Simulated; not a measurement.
## antiNiAs-structured CmAs

Method: LDA, scalar-relativistic; collinear spin; PAW, 420 eV, Γ-centred 10×10×6 mesh, 0.05 eV Gaussian smearing; PAW files: the program's generated set soft_2.

```
CELL_PARAMETERS angstrom
4.03890 0.00000 0.00000
-2.01945 3.49779 0.00000
0.00000 0.00000 6.87383
ATOMIC_POSITIONS crystal
Cm 0.33333 0.66667 0.25000
Cm 0.66667 0.33333 0.75000
As 0.00000 0.00000 0.00000
As 0.00000 0.00000 0.50000
```

The start was a prototype's sites filled with these elements. The Crystallography Open Database lists the compound in space group Fm-3m (rock salt), so this is a trial structure.

Magnetic state: ferromagnetic, site spin moments Cm 6.61; As -0.07 μB.

The run above is the reference. The same cell was run again with other input settings; several of them aren't fit for production, so the rows show the settings' effect and aren't properties of the material.

| keys changed | outcome | ΔE (meV/atom) | P (GPa) | gap on the mesh (eV) | cell moment (μB) | largest force component (eV/Å) | SCF iterations | rough core-seconds | new warnings |
| --- | --- | --- | --- | --- | --- | --- | --- | --- | --- |
| none (reference) | converged | 0.0 | -1.4 | metal | 13.91 | 0.000 | – | – | – |
| scf.mixing.preconditioner: "ldos" | converged | 0.0 | -1.4 | metal | 13.91 | 0.000 | 10 | 60 | – |
| scf.lower_state_search: "standard" | converged | 0.0 | -1.4 | metal | 13.91 | 0.000 | 11 | 80 | – |

ΔE is the energy with the smearing extrapolated to zero. It is left out where the change alters the Hamiltonian or the spin treatment. The varied runs start from atomic densities (corrected by the program's trained start where that serves), with the default search for lower states unless a row changes it, while the reference went on from a saved state, so a magnet may end in another state whatever the setting.

Problem. What happens with these changes: hamiltonian.hubbard: {"sites": [{"species": "Cm", "l": "f", "u_eff": 4.0}], "double_counting": "fll"}?

Solution. outcome converged, P (GPa) 0.6, gap on the mesh (eV) metal, cell moment (μB) 14.03, largest force component (eV/Å) 0.000, SCF iterations 10, rough core-seconds 70, new warnings filled band counts differ across k points.

1 further run (cut off, refused for memory, with changed atoms or starts, or in doubt) is left out.

At this volume the pressure is -1.4 GPa; it isn't quite the equilibrium of this level of theory.

Of the reference: Without a U the 5f levels of Cm lie too near the Fermi level, so their share of the states there, and what hangs on it, is overstated. Spin–orbit coupling, which matters for such heavy elements, is left out. The run wasn't fully tested for a lower electronic state. Site moments are of spin, integrated over atomic spheres. Only parallel moments were tried, so the real magnetic order may be another.

Hardware used for the timed runs behind this: 4 threads of Arm Neoverse N1. The hosts were shared with other jobs. The program was a development build.
